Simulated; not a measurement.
CuI (zinc blende, F-43m) at seven volumes, r²SCAN (plane waves, PAW), shape and atoms relaxed at each. One row is withheld.

| V (Å³/atom) | P (GPa) | gap on the k-mesh (eV) |
|---|---|---|
| 24.851 | 5.27 | 1.97 |
| 25.670 | 3.18 | 1.86 |
| 26.490 | 1.44 | 1.76 |
| 27.309 | 0.00 | 1.67 |
| 28.128 | -1.20 | 1.58 |
| 28.948 | ? | ? |
| 29.767 | -3.02 | 1.43 |

### Question
Fit the shown pressures and predict the withheld one.

### Answer
P = (3/2)B₀(x^(7/2) − x^(5/2))[1 + (3/4)(B′ − 4)(x − 1)] with x = (V₀/V)^(2/3). Least squares on the six rows gives V₀ = 27.308 Å³/atom, B₀ = 43.8 GPa, B′ = 5.17. At V = 28.948, x = 0.9619 and P = -2.20 GPa. The run itself gave -2.19 GPa.

### Question
Do the same for the gap.

### Answer
A parabola in y = ln(V/V₀) gives E_g = 1.67 + (-3.0)y + (2)y² eV; at y = 0.0583 that is 1.50 eV. The run gave 1.51 eV.

The cell was relaxed with r²SCAN under the symmetry of its start. No spin polarisation was allowed. Scalar-relativistic: spin–orbit coupling is off unless named, which matters more the heavier the elements.

Potentials: the later of the program's two PAW sets.
